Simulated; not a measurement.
**Computed properties of Co**

Co:
```cif
data_Co6
_chemical_formula_sum 'Co6'
_space_group_name_H-M_alt 'P 1'
_space_group_IT_number 1
_cell_length_a 4.53474
_cell_length_b 4.53474
_cell_length_c 4.53474
_cell_angle_alpha 60.000
_cell_angle_beta 60.000
_cell_angle_gamma 60.000
loop_
_space_group_symop_operation_xyz
  'x, y, z'
loop_
_atom_site_label
_atom_site_type_symbol
_atom_site_fract_x
_atom_site_fract_y
_atom_site_fract_z
_atom_site_occupancy
Co1 Co 0.75000 0.75000 0.75000 1
Co2 Co 0.50000 0.50000 0.50000 1
Co3 Co 0.12500 0.12500 0.62500 1
Co4 Co 0.12500 0.62500 0.12500 1
Co5 Co 0.12500 0.12500 0.12500 1
Co6 Co 0.62500 0.12500 0.12500 1
```
The run is spin-polarised; directions of the spins, atom by atom: ↑ ↑ ↑ ↑ ↑ ↑.

Space group Fd-3m (No. 227); conventional cell a = 6.413 Å, b = 6.413 Å, c = 6.413 Å, α = 90.00°, β = 90.00°, γ = 90.00°.

Method: PBEsol in a plane-wave PAW code. Structure relaxed to zero pressure with the same functional. Other levels are named where they apply.

### Cell and energy

```json
{
  "volume_per_atom": "10.99 Å³",
  "density": "8.90 g/cm³"
}
```

### Electronic structure

```json
{
  "electronic_character": "metallic (no gap)",
  "Density of states at the Fermi level": "1.2 states/eV per atom (mean over ±0.08 eV)"
}
```

### Magnetism

```json
{
  "magnetic_order": "ferromagnetic",
  "net_moment": "1.72 μB per atom"
}
```

### Mechanics

```json
{
  "Bulk modulus (Birch–Murnaghan fit)": "213 GPa",
  "Pressure derivative B′": "3.6",
  "Elastic constants (relaxed ions, GPa)": "C11 = 319, C12 = 163, C44 = 107",
  "mechanical_stability": "stable (all eigenvalues of C positive)",
  "hill_bulk_and_shear_moduli": "215 and 94.5 GPa",
  "Young's modulus": "247 GPa",
  "Poisson's ratio": "0.31",
  "debye_temperature_from_the_elastic_constants": "488 K"
}
```

The first step of the workflow began from a Materials Project structure, measured or hypothetical; the Crystallography Open Database copy checked does not list it. It is not the phase usual at ambient conditions (space group No. 194). Symmetry was held in the PBEsol relaxation; whether a distortion lowers the energy is not shown. Magnetic state: ferromagnetic, chosen from 4 collinear starts compared on coarse meshes (ties went to the first, and starts can fall back to one state), not a proven ground state. As this level gives no gap, shear constants depend on the k-mesh and smearing (Fermi–Dirac, 0.1 eV here). On the denser mesh and wider smearing of the elastic run this cell carries a stress of 0.3 GPa.

Potentials: the earlier of the program's two PAW sets. The files were generated under PBE; for other functionals the program regenerates the frozen cores, and for LDA and PBEsol the local potential too.
